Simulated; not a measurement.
# Ra₃Ag (antiAuCu3 structure)

Computed with an electronic-structure code (plane waves, PAW, 600 eV cutoff): PBEsol, scalar-relativistic, no spin polarisation, Γ-centred 6×6×6 mesh, 0.05 eV Gaussian smearing; PAW files: the program's generated set soft_2.

```yaml
crystal:
  lattice:
    - [5.75550, 0.00000, 0.00000]
    - [0.00000, 5.75550, 0.00000]
    - [0.00000, 0.00000, 5.75550]
  atoms:
    - { symbol: Ra, position: [0.00000, 0.50000, 0.50000] }
    - { symbol: Ra, position: [0.50000, 0.50000, 0.00000] }
    - { symbol: Ra, position: [0.50000, 0.00000, 0.50000] }
    - { symbol: Ag, position: [0.00000, 0.00000, 0.00000] }
```

The structure was built from a prototype; whether the compound forms in it isn't claimed.

Cell and atoms are those of this level's equilibrium.

Path: Γ–X–M–Γ–R–X | R–M, with Γ = (0.000, 0.000, 0.000), X = (0.000, 0.500, 0.000), M = (0.500, 0.500, 0.000), R = (0.500, 0.500, 0.500) in reciprocal vectors of the calculation's cell.

Question: Is it a metal or an insulator, and if it has a gap, where are the band edges on this path?

Answer: A metal: bands cross the Fermi level.

Levels between -6 and 6 eV from the Fermi level at the path's named points:
```tsv
point	below E_F (eV)	above E_F (eV)
Γ	-4.05 -4.05 -4.03 -4.03 -4.03 -3.93 -1.96 -0.05 -0.05	0.18 0.18 0.18 2.19 2.19 2.19 3.87 3.87 3.87 3.87 4.68 5.22 5.22 5.22 5.78 5.78
X	-4.01 -3.98 -3.98 -3.96 -3.96 -2.38 -1.99 -0.55	0.38 0.49 0.49 1.42 1.81 2.12 2.12 2.16 2.49 2.91 3.13 3.22 3.22 5.86
M	-4.02 -3.97 -3.96 -3.96 -3.93 -2.00 -0.81 -0.81 0.00	0.33 0.79 0.79 1.32 2.09 2.09 2.19 2.98 2.98 3.13 3.26 3.83 4.93 5.09
R	-4.05 -4.05 -4.05 -3.95 -3.95 -2.70 -0.78 -0.78 -0.78	1.31 1.31 1.31 2.11 2.11 2.11 2.48 3.27 3.27 3.27 4.55 4.67 4.67 4.79 4.79 4.79 5.17
```

With 79 valence electrons in the calculation's cell and no magnetic order, the bands, two electrons each, can't all be full or empty: band theory demands a metal.

No spin–orbit coupling, a notable omission for heavy elements.

Timing: the PBEsol single point behind this (4 atoms in its input) needed 50 s on 4 threads (processor not recorded). The program was a development build.
